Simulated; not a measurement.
Consider the following.

CaO (rock salt, Fm-3m), a = 4.708 Å, b = 4.708 Å, c = 4.708 Å, α = 90.00°, β = 90.00°, γ = 90.00°; the cell used has 2 atoms.

This is the LDA-relaxed structure.

### Question
All from LDA in a plane-wave PAW code, unless another level is named. Predict the Born charges (a third of the trace).

### Answer
Ca +2.37, O -2.37 e.

### Question
Give the electronic dielectric constant ε∞ (DFPT).

### Answer
3.88.

### Question
Predict the static dielectric constant ε0 (ions relaxed, cell fixed).

### Answer
14.9.

The LDA relaxation kept the symmetry of its start; phonons on a q-mesh show no instability.

Potentials: the later of the program's two PAW sets.
